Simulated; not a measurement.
**Mn: computed property card**

Mn:
```cif
data_Mn2
_chemical_formula_sum 'Mn2'
_space_group_name_H-M_alt 'P 1'
_space_group_IT_number 1
_cell_length_a 2.80358
_cell_length_b 2.80358
_cell_length_c 3.70742
_cell_angle_alpha 90.000
_cell_angle_beta 90.000
_cell_angle_gamma 90.000
loop_
_space_group_symop_operation_xyz
  'x, y, z'
loop_
_atom_site_label
_atom_site_type_symbol
_atom_site_fract_x
_atom_site_fract_y
_atom_site_fract_z
_atom_site_occupancy
Mn1 Mn 0.00000 0.00000 0.00000 1
Mn2 Mn 0.50000 0.50000 0.50000 1
```
Starting moments (μB, in the order of the atoms Mn Mn): 3.9 -3.9.

Space group I4/mmm (No. 139), body-centred tetragonal; conventional cell a = b = 2.8036 Å, c = 3.7074 Å, α = β = γ = 90.00°.

Method: the unnamed program at the r²SCAN level (PAW). The cell and atoms are relaxed at this level. Other levels are named where they apply.

**Cell and energy**

* **Volume per atom**: 14.57 Å³
* **Density**: 6.26 g/cm³

**Electronic structure**

* **Electronic character**: metallic (no gap)
* **Density of states at the Fermi level**: 0.79 states/eV per atom (mean over ±0.08 eV)

**Magnetism**

Magnetic order: antiferromagnetic
Net moment: 0.00 μB per atom

**Mechanics**

* **Mechanical stability**: stable (all eigenvalues of C positive)
* **Hill bulk and shear moduli**: 67.4 and 45.8 GPa
* **Young's modulus**: 112 GPa
* **Poisson's ratio**: 0.22
* **Debye temperature from the elastic constants**: 365 K

The cell is a constructed one: a structure type filled with these elements; neither database checked (COD, Materials Project) lists it. It is not the phase usual at ambient conditions (space group No. 217). The cell keeps a stress of up to 0.2 GPa. The cell was relaxed with r²SCAN under the symmetry of its start, as lowered by the spin order; its stability against distortions is not shown here. Magnetic state: antiferromagnetic, chosen from 3 collinear starts compared on coarse meshes (ties went to the first, and starts can fall back to one state), not a proven ground state. Other orbital occupations within this spin state were not tried. For itinerant 3d metals, meta-GGAs of the SCAN family and hybrids are commonly reported to give too large moments. As this level gives no gap, shear constants depend on the k-mesh and smearing (Fermi–Dirac, 0.1 eV here). Point labels and valley counts follow the cell and symmetry of the run, lower than the named group. Axis ratios of metals converge slowly with the k-mesh, so a and c are less sure than the volume. On the denser mesh and wider smearing of the elastic run this cell carries a stress of 1.0 GPa.

Potentials: the later of the program's two PAW sets.
